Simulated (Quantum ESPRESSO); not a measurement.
```cif
data_Ge3SeTe2
_chemical_formula_sum 'Ge3 Se1 Te2'
_space_group_name_H-M_alt 'P-3m1'
_space_group_IT_number 164
_space_group_name_Hall '-P 3 2"'
_cell_length_a 4.09838
_cell_length_b 4.09838
_cell_length_c 10.05669
_cell_angle_alpha 90.000
_cell_angle_beta 90.000
_cell_angle_gamma 120.000
loop_
_atom_site_label
_atom_site_type_symbol
_atom_site_symmetry_multiplicity
_atom_site_Wyckoff_symbol
_atom_site_fract_x
_atom_site_fract_y
_atom_site_fract_z
_atom_site_occupancy
Ge1 Ge 1 b 0.00000 0.00000 0.50000 1
Ge2 Ge 2 d 0.33333 0.66667 0.15183 1
Se1 Se 1 a 0.00000 0.00000 0.00000 1
Te1 Te 2 d 0.66667 0.33333 0.32581 1
```

Cell and atoms were relaxed with PBEsol from Materials Project entry mp-1224326, within its symmetry.

What does PBE (stringent potentials; Quantum ESPRESSO, PseudoDojo norm-conserving, 124 Ry, no spin-orbit coupling) give for the electronic structure near the Fermi level?

The PBE gap is 0.22 eV and nearly direct: the edges lie at A and L, the smallest direct gap within 0.02 eV of it. Another conduction extremum on the path lies within 0.02 eV, too close to call. Without spin-orbit coupling, band edges of such heavy elements can be off by tenths of an eV. So small a PBE gap in heavy elements may be inverted, where one-shot corrections to single bands mislead.

The structure is a Materials Project entry; no match was found in the copy of COD used, and its stability was not checked.
